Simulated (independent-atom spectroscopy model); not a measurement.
Calculated thin-foil intensities (RBEB ionisation, xraylib yields and rates) for an ideal detector. Only a fixed set of main lines is modelled (Kα, Kβ; from Sc Lℓ, Lη, Lα, Lβ1-4,6,15, Lγ1-3; from Gd Mα and Mβ, which are rough), and Siegbahn partners within 80 eV are merged at their weighted mean. Lines under 0.5 % are left out. Conditions: 60 keV beam, spectrum up to 40 keV.

Question: Every element of the compound shows at least one peak. Which elements are present, and in what ratio?

| energy (keV) | relative intensity |
| --- | --- |
| 0.525 | 100.0 |
| 1.582 | 2.1 |
| 1.649 | 0.79 |
| 1.806 | 53.6 |
| 1.872 | 22.9 |
| 1.902 | 1.6 |
| 1.943 | 3.2 |
| 2.010 | 11.4 |
| 2.136 | 0.51 |
| 2.166 | 40.9 |
| 2.257 | 14.6 |
| 2.329 | 3.3 |
| 2.367 | 0.99 |
| 14.142 | 19.5 |
| 15.832 | 3.1 |
| 16.521 | 3.8 |
| 16.615 | 7.3 |
| 18.617 | 1.9 |

In this model the signal per atom, relative to the largest, is 0.524 for the peak at 0.525, 0.983 for the peak at 1.806, 1.00 for the peak at 2.166, 0.840 for the peak at 2.010.

Answer: Sr₄Nb₃PO₁₄. Assignments: 0.525 O Kα1,2, 1.582 Sr Lℓ, 1.649 Sr Lη, 1.806 Sr Lα1,2, 1.872 Sr Lβ1, 1.902 Nb Lℓ, 1.943 Sr Lβ3,4, 2.010 P Kα1,2, 2.136 P Kβ1,3, 2.166 Nb Lα1,2, 2.257 Nb Lβ1, 2.329 Nb Lβ3,4, 2.367 Nb Lβ2,15, 14.142 Sr Kα1,2, 15.832 Sr Kβ1,3, 16.521 Nb Kα2, 16.615 Nb Kα1, 18.617 Nb Kβ1,3. Intensity over signal per atom gives O 100.0/0.524 ≈ 190, Sr 53.6/0.983 ≈ 54, Nb 40.9/1.00 ≈ 41, P 11.4/0.840 ≈ 14, in the ratio 14 : 4 : 3 : 1.
